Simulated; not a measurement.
According to the unnamed program at the PBE level (PAW), SnSe in the rock salt structure (Fm-3m) relaxes to a = 6.057 Å. Sn has 6 nearest neighbours from 3.03 Å (octahedral); Se has 6 nearest neighbours from 3.03 Å (octahedral). Against the elements it lies at -0.43 eV/atom, with no fitted shifts.

Electronic character: no gap, with almost no states at the Fermi level (zero-gap or semimetallic).

An equation-of-state fit gives a bulk modulus of 48.4 GPa.

A made-up cell: these elements were put on the sites of a structure type; the Crystallography Open Database files this formula in space group No. 225, but the cells were not matched. It is not the phase usual at ambient conditions (space group No. 62). Symmetry was held in the PBE relaxation; whether a distortion lowers the energy is not shown. The references are the lowest solids computed at this level, not always the standard phases. Scalar-relativistic: spin–orbit coupling is off unless named, which matters more the heavier the elements.

Potentials: the later of the program's two PAW sets.
